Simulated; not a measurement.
SiO2:
Space group P4₂/mnm (No. 136); a = b = 4.195 Å, c = 2.678 Å, α = β = γ = 90.00°

```
atom  site  symmetry       x       y       z
----  ----  --------  ------  ------  ------
Si      2a      m.mm  0.0000  0.0000  0.0000
O       4f      m.2m  0.3061  0.3061  0.0000
```

Relaxed at zero pressure with the unnamed program at the PBEsol level (PAW).

The volume is raised by 3 % and shape and atoms relax at that volume. What pressure results, and how do the axes share the change?

-7.8 GPa; a 1.2 %, b 1.2 %, c 0.5 %; the energy rises by 6 meV/atom.

The gap sampled on the k-mesh is 5.36 eV before. And after?

4.93 eV.

Give the new structure.


Space group P4₂/mnm (No. 136); a = 4.2465 Å, b = 4.2465 Å, c = 2.6915 Å, α = 90.00°, β = 90.00°, γ = 90.00°

```tsv
atom	site	symmetry	x	y	z
Si	2a	m.mm	0.0000	0.0000	0.0000
O	4f	m.2m	0.3074	0.3074	0.0000
```

The phase is kept; no other phase was compared at this pressure.

Space group P4_2/mnm (rutile). This is a known high-pressure phase of the composition, computed here at zero pressure and temperature. The cell was relaxed with PBEsol under the symmetry of its start; whether a distortion lowers the energy is not shown.

Potentials: the earlier of the program's two PAW sets. The files were generated under PBE; for other functionals the program regenerates the frozen cores, and for LDA and PBEsol the local potential too.
